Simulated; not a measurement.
Problem. CoSi in space group P2_13 (No. 198; Co on 4a, Si on 4a) is relaxed with DFT-r²SCAN with PAW potentials. What lattice parameters of the conventional cell result?

Solution. a = 4.383 Å.

Problem. Give the free coordinates with the occupied sites.

Solution. In one choice of origin and axes:

```csv
atom,site,symmetry,x,y,z
Co,4a,.3.,0.1458,0.1458,0.1458
Si,4a,.3.,0.8435,0.8435,0.8435
```

Problem. Is it a metal or does it have a gap at this level?

Solution. No gap at this level.

The r²SCAN relaxation kept the symmetry of its start. The run is not spin-polarised.

Potentials: the later of the program's two PAW sets.
